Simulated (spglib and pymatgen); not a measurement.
An unreduced description of a crystal follows.

```yaml
crystal:
  lattice:
    - [9.39319, 4.69660, 4.69660]
    - [4.69660, 4.69660, 9.39319]
    - [4.69660, 0.00000, 4.69660]
  atoms:
    - { symbol: Bi, position: [0.76441, 0.53336, 0.90027] }
    - { symbol: Cs, position: [0.51441, 0.28336, 0.15027] }
    - { symbol: Cs, position: [0.01441, 0.78336, 0.65027] }
    - { symbol: Cs, position: [0.26441, 0.03336, 0.40027] }
```

Find the space group, the conventional cell and the occupied Wyckoff positions.

Cubic, point group m-3m, Pearson symbol cF16; the primitive cell holds 4 atoms. Sites, in one of the equivalent choices of origin:

Space group Fm-3m (No. 225); a = b = c = 9.3932 Å, α = β = γ = 90.00°

| atom | site | symmetry | x | y | z |
|---|---|---|---|---|---|
| Cs | 8c | -43m | 0.2500 | 0.2500 | 0.2500 |
| Cs | 4b | m-3m | 0.5000 | 0.5000 | 0.5000 |
| Bi | 4a | m-3m | 0.0000 | 0.0000 | 0.0000 |

Coordinates from mp-635413 of the Materials Project (computed, not measured). Analysis: spglib and pymatgen, 0.01 Å.
